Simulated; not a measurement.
B2O3:
```xyz
15
Lattice="4.3481 0.0000 0.0000 -2.1740 3.7655 0.0000 0.0000 0.0000 8.3691" Properties=species:S:1:pos:R:3 pbc="T T T"
B      2.0305     2.2650     6.4843
B      1.3713     0.6260     0.9049
B      3.1203     0.8746     3.6946
B      0.9463     2.8909     1.8848
B     -0.1436     1.5005     7.4642
B     -0.8027     3.1396     4.6745
O     -0.5549     2.0675     3.8522
O      0.6610     2.2512     6.6419
O     -0.1061     3.2124     1.0625
O      2.0679     0.5531     4.5170
O      1.6191     1.6981     1.7273
O      2.8350     1.5143     7.3067
O     -1.8279     3.1661     5.5794
O      0.3461     0.5995     0.0000
O      3.6558     0.0000     2.7897
```

Relaxed with PBEsol. Special points in fractions of this cell's reciprocal vectors: Γ (0.000, 0.000, 0.000); M (0.500, 0.000, 0.000); K (0.333, 0.333, 0.000); A (0.000, 0.000, 0.500); L (0.500, 0.000, 0.500); H (0.333, 0.333, 0.500).

List the band energies nearest the valence-band maximum at these points for PBEsol in a plane-wave PAW code.

In eV from the valence-band maximum; about four levels below and three above (degenerate sets whole), none deeper than 8.9 eV; points with the same levels are listed once.

```json
[
 {"k": "Γ", "below": "-0.50 -0.50 -0.30 -0.30", "above": "6.50 6.71 6.71"},
 {"k": "M", "below": "-0.24 -0.20 -0.13 -0.05", "above": "6.80 7.88 8.33"},
 {"k": "K", "below": "-0.36 -0.36 -0.12 -0.12 -0.11", "above": "7.38 7.38 8.52"},
 {"k": "A", "below": "-0.52 -0.52 -0.25 -0.25", "above": "6.37 6.37 7.16"},
 {"k": "L", "below": "-0.24 -0.12 -0.06 -0.05", "above": "6.75 7.93 8.52"},
 {"k": "H", "below": "-0.40 -0.40 -0.31 -0.08 -0.08", "above": "7.09 8.01 8.01"}
]
```

Space group P3_121. The workflow started from a Materials Project entry (that database holds measured and hypothetical structures alike); the Crystallography Open Database files this formula in space group No. 152, but the cells were not matched. Whether it is the stable phase at ambient conditions was not checked. The cell was relaxed with PBEsol under the symmetry of its start; phonons on a q-mesh show no instability.

Potentials: the earlier of the program's two PAW sets. The files were generated under PBE; for other functionals the program regenerates the frozen cores, and for LDA and PBEsol the local potential too.
